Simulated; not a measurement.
A plane-wave DFT run (scalar-relativistic PAW potentials unless the input names others): input and command.

```yaml
crystal:
  lattice:
    - [4.1215098461, -0.0661463068, 0.2751227266]
    - [-0.0661463068, 4.0861618404, -0.1334990034]
    - [0.3876256823, -0.1880893044, 5.9473836435]
  atoms:
    - { symbol: Al, position: [-0.011395137, 0.0122622136, 0.0185102753] }
    - { symbol: In, position: [0.4938090535, 0.4966395201, 0.498474681] }
    - { symbol: Sb, position: [0.0026811113, 0.5022904933, 0.2186374436] }
    - { symbol: Sb, position: [0.5149049722, -0.0111922271, 0.7643776001] }
basis:
  ecutwfc: 420
kpoints:
  mp_grid: { grid: [0, 8, 6] }
hamiltonian:
  xc: pbesol
scf:
  occupations: { method: gaussian, width: 0.03 }
  max_iter: 80
output:
  forces: true
  eigenvalues: true
  stress: true
```

```bash
dft run input.yaml --threads 2 --pin off --max-ram 5120MiB --backend cpu --events-out ev --progress --plain --runs-dir out
```

Problem. What is wrong with this input?

Solution. The program refuses it, because of a mesh with a zero (kpoints.mp_grid.grid: [8, 8, 6] → [0, 8, 6]). With the sound run's settings it is accepted.

Abridged log:
```
Error: invalid value for `kpoints.mp_grid.grid`: each dimension must be in 1..=255
```